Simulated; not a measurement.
Total density of states per atom from DFT-PBEsol with PAW potentials, in 0.25 eV bins, energy from the Fermi level:

(E (eV), states/eV/atom): (-7.85, 0.08); (-7.60, 0.09); (-7.35, 0.10); (-7.10, 0.12); (-6.85, 0.13); (-6.60, 0.14); (-6.35, 0.15); (-6.10, 0.17); (-5.85, 0.19); (-5.60, 0.22); (-5.35, 0.26); (-5.10, 0.34); (-4.85, 0.53); (-4.60, 0.70); (-4.35, 0.90); (-4.10, 1.22); (-3.85, 1.40); (-3.60, 1.10); (-3.35, 1.89); (-3.10, 1.69); (-2.85, 2.61); (-2.60, 2.94); (-2.35, 2.17); (-2.10, 1.92); (-1.85, 1.48); (-1.60, 1.00); (-1.35, 1.53); (-1.10, 2.34); (-0.85, 3.02); (-0.60, 3.80); (-0.35, 3.18); (-0.10, 2.49); (0.15, 1.14); (0.40, 1.02); (0.65, 0.54); (0.90, 0.35); (1.15, 0.33); (1.40, 0.32); (1.65, 0.30); (1.90, 0.29); (2.15, 0.28); (2.40, 0.27); (2.65, 0.26); (2.90, 0.25); (3.15, 0.24); (3.40, 0.22); (3.65, 0.21); (3.90, 0.20); (4.15, 0.19); (4.40, 0.18); (4.65, 0.17)

**Question.** Pick the material that matches.
A) NiO, nearly rock salt
B) Si2Ni, P6/mmm (Ni on 1a, Si on 2d)
C) AlNi, CsCl type
D) Ni, bcc (W type)

**Answer.** D, Ni, bcc (W type). Within 0.5 eV of the Fermi level: Ni 3d 96 %. Projections are on Löwdin-orthogonalised atomic valence shells; empty p or d shells of many metals are not among them.

Space group Im-3m (bcc (W type)). The workflow started from a Materials Project entry (that database holds measured and hypothetical structures alike); the Crystallography Open Database copy checked does not list it. It is not the phase usual at ambient conditions (space group No. 225). The cell was relaxed with PBEsol under the symmetry of its start. At this level the phase is mechanically unstable. The final state is ferromagnetic, chosen from 3 collinear starts compared on coarse meshes (ties went to the first, and starts can fall back to one state), not a proven ground state.

Potentials: the earlier of the program's two PAW sets. The files were generated under PBE; for other functionals the program regenerates the frozen cores, and for LDA and PBEsol the local potential too.
